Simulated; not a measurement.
Ti2CO2:
```yaml
crystal:
  lattice:
    - [3.02944, 0.00000, 0.00000]
    - [-1.51472, 2.62357, 0.00000]
    - [0.00000, 0.00000, 35.00000]
  atoms:
    - { symbol: O, position: [0.33333, 0.66667, 0.43677] }
    - { symbol: Ti, position: [0.66667, 0.33333, 0.46267] }
    - { symbol: C, position: [0.00000, 0.00000, 0.50000] }
    - { symbol: Ti, position: [0.33333, 0.66667, 0.53733] }
    - { symbol: O, position: [0.66667, 0.33333, 0.56323] }
```
The layer is periodic in x and y and isolated along z.

Relaxed with PBE.

Question: All from the unnamed program at the PBE level (PAW), unless another level is named. Give the ionisation potential (Kohn–Sham).

Answer: 5.80 eV.

Question: Predict the hole effective mass, in the valley at Γ.

Answer: band 1: 0.17 mₑ; band 2: 0.12 mₑ.

Question: What about the electron affinity (Kohn–Sham)?

Answer: 5.46 eV.

Space group P-3m1 (M2XT2 MXene (fcc sites)-type). The layer was typed in or built on a layer type; whether it exists free-standing was not checked. The PBE relaxation kept the symmetry of its start; whether a distortion lowers the energy is not shown. The run is not spin-polarised.

Potentials: the later of the program's two PAW sets.

Edges and masses are those of Kohn–Sham bands, whose gap is no quasiparticle gap.
